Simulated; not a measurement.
The relaxed structure here is a generated cell of WS2: the first start was made by placing the elements on the sites of a structure type, and the end was not matched to a known phase here, so it may be hypothetical. Known forms of WS2 include space group No. 194.

One stationary structure of WS₂. These are r2SCAN (plane waves to 500 eV, PAW, scalar-relativistic) values and carry that method's errors.

```cif
data_S4W2
_chemical_formula_sum 'W2 S4'
_space_group_name_H-M_alt 'P 1'
_space_group_IT_number 1
_cell_length_a 5.41221
_cell_length_b 5.99476
_cell_length_c 3.19091
_cell_angle_alpha 90.000
_cell_angle_beta 90.000
_cell_angle_gamma 90.000
loop_
_space_group_symop_operation_xyz
  'x, y, z'
loop_
_atom_site_label
_atom_site_type_symbol
_atom_site_fract_x
_atom_site_fract_y
_atom_site_fract_z
_atom_site_occupancy
W1 W 0.00000 0.50000 0.00000 1
W2 W 0.50000 0.00000 0.50000 1
S1 S 0.21760 0.84539 0.00000 1
S2 S 0.28240 0.34539 0.50000 1
S3 S 0.71760 0.65461 0.50000 1
S4 S 0.78240 0.15461 0.00000 1
```

Problem. Find the space group and the Wyckoff positions (tolerance 0.01 Å).

Solution. Space group Pnnm (No. 58); a = 5.4122 Å, b = 5.9948 Å, c = 3.1909 Å, α = β = γ = 90.00°

```tsv
atom	site	symmetry	x	y	z
W	2c	..2/m	0.0000	0.5000	0.0000
S	4g	..m	0.7824	0.1546	0.0000
```

This is the AFLOW prototype AB2_oP6_58_a_g (as in Fe2C); its label puts W on site a, which is the same structure with the origin shifted by half of b.

Problem. Give the shortest distances between elements (the closest pairs, up to four, under 3.6 Å).

Solution. S–W 2.38 Å; S–S 3.00 Å; W–W 3.19 Å.

```yaml
volume_per_atom: 17.25 Å³
band_gap: no gap (metallic)
Density of states at the Fermi level: about 0.48 states/eV/atom (0.05 eV Fermi–Dirac broadening, 9×8×15 k-mesh)
```

The calculation was run without spin polarisation, so magnetic states were not tested.

It was reached from a disturbed copy of a P4₂/mnm (No. 136) cell (rutile type), against which it lies -0.03 eV/atom.
